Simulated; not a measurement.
Unnamed-code input:

Unnamed-code input:
```yaml
crystal:
  lattice:
    - [2.7392166804, 0.0, 0.0]
    - [-1.3696083402, 2.3722312317, 0.0]
    - [0.0, 0.0, 8.8180478738]
  atoms:
    - { symbol: Re, position: [0.0, 0.0, 0.0] }
    - { symbol: Re, position: [0.0, 0.0, 0.5] }
    - { symbol: Re, position: [0.3333333333, 0.6666666667, 0.25] }
    - { symbol: Re, position: [0.6666666667, 0.3333333333, 0.75] }
kpoints:
  mp_grid: { grid: [17, 17, 5] }
basis: { xc_grid: 2 }
hamiltonian:
  xc: lda
  pseudopotentials: { kind: paw }
scf:
  occupations: { method: gaussian, width: 0.1 }
relax:
  f_tol: 0.01
  max_steps: 60
  cell: { stress_tol: 0.015 }
output: { eigenvalues: true }
```

Output (shortened):

```
Relaxation: its limit of steps is 60 (relax.max_steps)
Pseudopotentials: kind: paw
Pseudopotential: Re, paw, valence charge 15
Functional definition: SPW92
Crystal: 4 atoms, lattice volume = 57.300 Å³
Basis set: ecut = 420 eV, 1127 PW (Γ), exchange–correlation on 40×40×120 points (8 copies of the dense FFT grid, shifted against one another)
Bands: 36, of which v1, the nominal top of the filled ones, is band 30 counted from 1 (29 counted from 0)
Symmetry: 24 space group operations
Space group: P63/mmc (ITA 194), of the structure as read, at distance tolerance 3.9e-5 Å
k-points: 99 of 1445
PAW frozen core: Re, regenerated for the run's functional, and the local potential with it
Initial wavefunctions: pseudopotential atomic-orbital guess
Eigensolver: davidson
Functional: x = slater, c = lda
all-band conjugate gradients solve this SCF's bands
SCF 1 converged in 6 iterations: F = -42430.613546 eV  dr2 = 3.62e-9
relax step   1: F+E_penalty+E_count = -42430.61354643 eV  Δ(F+E_penalty+E_count) = +0.000e0 eV  max|allowed force component| = 1.099e-16 eV/Å  Δτ_max = 0.0000 Å  P = -0.085 GPa  Ω = 57.300 Å³  (6 SCF iters, dr2 threshold 1.00e-7 eV, accepted)
density extrapolation: transplant  |δρ|_rms = 4.186e-2 e/Å³  SAD shift = 3.098e-3 e/Å³
Crystal: 4 atoms, lattice volume = 57.252 Å³
Initial density: handed on by an earlier stage of this run
Initial wavefunctions: those handed on with the density
SCF 2 converged in 6 iterations: F = -42430.613458 eV  dr2 = 1.45e-12
relax step   2: F+E_penalty+E_count = -42430.61345823 eV  Δ(F+E_penalty+E_count) = +8.820e-5 eV  max|allowed force component| = 7.170e-17 eV/Å  Δτ_max = 0.0000 Å  P = +0.259 GPa  Ω = 57.252 Å³  energy of the carried Pulay correction = +3.671e-5 eV  (6 SCF …
density extrapolation: transplant  |δρ|_rms = 4.191e-2 e/Å³  SAD shift = 1.932e-3 e/Å³
Crystal: 4 atoms, lattice volume = 57.289 Å³
SCF 3 converged in 6 iterations: F = -42430.613638 eV  dr2 = 5.71e-13
relax step   3: F+E_penalty+E_count = -42430.61363837 eV  Δ(F+E_penalty+E_count) = -9.194e-5 eV  max|allowed force component| = 8.789e-17 eV/Å  Δτ_max = 0.0000 Å  P = -0.006 GPa  Ω = 57.289 Å³  energy of the carried Pulay correction = +8.455e-6 eV  (6 SCF iters, accepted)
Crystal: 4 atoms, lattice volume = 57.289 Å³
Initial wavefunctions: pseudopotential atomic-orbital guess (no wavefunctions were taken with the density)
SCF 4 converged in 8 iterations: F = -42430.613635 eV  dr2 = 5.38e-18
relax step   4: F+E_penalty+E_count = -42430.61363462 eV  Δ(F+E_penalty+E_count) = +3.752e-6 eV  max|allowed force component| = 8.789e-17 eV/Å  Δτ_max = 0.0000 Å  P = -0.006 GPa  Ω = 57.289 Å³  stress off target by 8.12e-3 GPa  SCF on the basis re-selected at …
SCF converged after 8 iterations
Stability not checked: this state was not tested for a lower state beside it, because too few of the mixer's solves of this state at the end of the SCF gave a …
Free energy (F): -42430.613635 eV
Harris-Foulkes:  -42430.613635 eV  (|F-HF|=7.28e-12)
Internal energy: -42430.600764 eV  (E = F + TS)
E sigma→0 (E₀):  -42430.607199 eV
Entropy (-TS):   -0.012871 eV (-3.218 meV/atom)
Fermi energy:    24.490979 eV
--- Per-component energies (eV) ---
  E_band       = -263.235816
  E_kinetic    = 2175.084206
  E_local      = -2967.508053  (includes V_loc(G=0)·N_el)
  E_nonlocal   = 215.909403
  E_hartree    = 1065.509223
  E_xc         = -1606.891203
  E_vxc        = -1223.079071  (∫ρ·V_xc dr)
  E_paw        = -33607.679186  (= ΣΔE_a)
  E_vpaw       = -594.660421  (= ΣTr[D̂ρ^β])
  E_aug_tail   = -0.000325  (compensation charges beyond the density's cutoff)
  E_ewald      = -7706.301133
  E_core_change = 1.276305  (= ΣΔE_core)
  E_smearing   = -0.012871  (= −TS)
  E_closure    = 0.000000  (closes the sum)
  Σ components = -42430.613635   (vs F -42430.613635, Δ=0.00e0)
--- Forces (eV/Å), atoms counted from 1 ---
  atom   1  Re     0.00000000     0.00000000     0.00000000
  atom   2  Re     0.00000000     0.00000000     0.00000000
  atom   3  Re     0.00000000     0.00000000     0.00000000
  atom   4  Re     0.00000000     0.00000000     0.00000000
  max |Σ_I F_I| component: 9.25e-18 eV/Å
--- Stress (GPa, compression-positive) ---
       -0.008117       0.000000       0.000000
        0.000000      -0.008117       0.000000
        0.000000       0.000000      -0.002902
  P = ⅓ Tr σ = -0.0064 GPa (-0.064 kbar)
  The stress holds the Pulay correction. Without it, at fixed plane waves, as pw.x and ABINIT print it: P = -0.1280 GPa
  The stress includes an estimate of the error left by incomplete SCF convergence (largest component 0.0000 GPa).
--- Band table (eV; the first three rows and the last of 99) ---
  k-point 0: bands = ["-55.3732", "-55.3219", "-55.2776", "-55.2256", "-17.9529", "-17.3354", "-17.2344", "-16.7800", "-16.7800", "-16.6845", "-16.6845", "-16.6830", "-16.6830", "-16.5858", "-16.5858", "-16.5660", "14.3860", "16.7670", "16.8360", "17.5988", …
  k-point 1: bands = ["-55.3700", "-55.3308", "-55.2687", "-55.2289", "-17.9214", "-17.5016", "-17.0634", "-16.7754", "-16.7754", "-16.7137", "-16.7137", "-16.6536", "-16.6536", "-16.6024", "-16.5906", "-16.5906", "14.5115", "16.1235", "17.3072", "17.6092", …
  k-point 2: bands = ["-55.3606", "-55.3466", "-55.2527", "-55.2384", "-17.8296", "-17.6851", "-16.8672", "-16.7618", "-16.7618", "-16.7405", "-16.7405", "-16.7070", "-16.6263", "-16.6263", "-16.6046", "-16.6046", "14.8758", "15.4389", "17.5555", "17.6183", …
  k-point 98: bands = ["-55.2288", "-55.2286", "-55.1833", "-55.1832", "-17.6442", "-17.6377", "-17.5812", "-17.5213", "-17.3985", "-17.3745", "-17.3103", "-17.2650", "-16.9703", "-16.9507", "-16.9087", "-16.8490", "19.2094", "19.2230", "19.8272", "19.9420", …
  band table: 36 of 36 bands, residual norms ≤ 1.0e-3 eV
--- Relaxed structure (3 steps of the walk, 2 accepted, 1 SCFs on fresh bases) ---
  F+E_penalty+E_count = -42430.61363462 eV   max|allowed force component| = 8.789e-17 eV/Å   (the final SCF, on the basis selected at the relaxed cell)
to start a new deck from the relaxed geometry:
  cell:  # Å, volume = 57.2892 Å³
    - [2.738015420909859, 0.0, 0.0]
    - [-1.3690077104549294, 2.3711909104614803, 0.0]
    - [0.0, 0.0, 8.824095093200558]
  atoms:
    - { symbol: Re, position: [0.0, 0.0, 0.0] }
    - { symbol: Re, position: [0.0, 0.0, 0.5] }
    - { symbol: Re, position: [0.33333333333333337, 0.6666666666666669, 0.25] }
    - { symbol: Re, position: [0.6666666666666667, 0.33333333333333337, 0.7500000000000001] }
```

Cost: around 30 core-seconds (rough) on shared cores.

Space group P6_3/mmc (dhcp (α-La type)). The first step of the workflow began from a Materials Project structure, measured or hypothetical. Its sites differ from those of the usual phase in this space group: another stacking or structure type. The LDA relaxation kept the symmetry of its start; its stability against distortions is not shown here. The run is not spin-polarised. Scalar-relativistic: spin–orbit coupling is off unless named, which matters more the heavier the elements.

Potentials: the later of the program's two PAW sets.

The unnamed code is a plane-wave DFT program.
